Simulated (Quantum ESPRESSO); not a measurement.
**Cs(BH)3 (changed cell): field gradients at the nuclei**

```
CELL_PARAMETERS angstrom
      0.00000     4.86478     4.86478
      4.86478     0.00000     4.86478
      4.86478     4.86478     0.00000
ATOMIC_POSITIONS crystal
  Cs 0.25000 0.25000 0.25000
  Cs 0.75000 0.75000 0.75000
  B  0.87837 0.12163 0.87837
  B  0.12163 0.87837 0.12163
  B  0.87837 0.12163 0.12163
  B  0.12163 0.87837 0.87837
  B  0.87837 0.87837 0.12163
  B  0.12163 0.12163 0.87837
  H  0.74992 0.74992 0.25008
  H  0.25008 0.25008 0.74992
  H  0.25008 0.74992 0.74992
  H  0.74992 0.25008 0.25008
  H  0.74992 0.25008 0.74992
  H  0.25008 0.74992 0.25008
```
The cell was made here from a computed Materials Project entry: B3 and its equivalents moved by 0.04 Å along (0.00, 1.00, 0.00), space group kept. The parent is Cs(BH)3 in Fm-3m; whether this form has been observed was not checked. Stability against distortions was not tested.

Computed: field gradients by the PAW reconstruction of the field gradient on a scalar-relativistic PBE ground state (a modified build of Quantum ESPRESSO, JTH datasets), 30 Ha, k-mesh 4×4×4 through Γ.

```
site                             site symmetry  Vzz (a.u.)   η_Q  ∣C_Q∣ (MHz)
-------------------------------  -------------  ----------  ----  -----------
Cs (atoms 1, 2)                           -43m           0     –    0 (¹³³Cs)
B (atoms 3, 4, 5, 6, 7, 8)                 4mm      -0.040  0.00   0.38 (¹¹B)
H (atoms 9, 10, 11, 12, 13, 14)            4mm       0.158  0.00    0.11 (²H)
```

Quadrupole moments taken as inputs (sizes, barn, from the tables of PySCF and pymatgen): ¹³³Cs 0.00343, ¹¹B 0.0406, ²H 0.00286.

Convention: |Vzz| is the largest principal value, η_Q = (Vxx − Vyy)/Vzz, |C_Q| = |eQVzz/h|. Cores are frozen. Against all-electron runs on small test molecules, this scheme's |Vzz| missed by +19 % on B, −3 to +1 % on H.
